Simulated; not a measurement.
Bi2TeSe2 (R-3m), relaxed with r²SCAN+D4 (plane waves, PAW): a = b = 4.2418 Å, c = 29.9855 Å, α = β = 90.00°, γ = 120.00°.

```
Quantity                         Result
-------------------------------  ------
gap (eV)                           1.03
ΔH_f (eV/atom)                    -0.35
electron conductivity mass (mₑ)    0.15
```

Task: The same phase is relaxed and computed with LDA in the same code. What are the cell and these values now?

Result: a = b = 4.196 Å, c = 28.402 Å, α = β = 90.00°, γ = 120.00°.

* **gap (eV)**: 0.41
* **ΔH_f (eV/atom)**: -0.29
* **electron conductivity mass (mₑ)**: 0.10

Standing as an ambient phase not checked: Bi2TeSe2, R-3m (Bi on 6c, Te on 3a, Se on 6c). Weakly bound layers, chains or molecules computed without a dispersion correction, so cells and soft constants are ill determined: Bi2TeSe2, R-3m (Bi on 6c, Te on 3a, Se on 6c) with LDA. All cells were relaxed under the symmetry of their starts (and spin orders); stability against distortions was not tested throughout. Scalar-relativistic: spin–orbit coupling is off unless named, which matters more the heavier the elements.

Potentials: the later of the program's two PAW sets.

The program is a plane-wave DFT code.

Formation energies count from the lowest solids of the elements computed at the same level, not from gases.
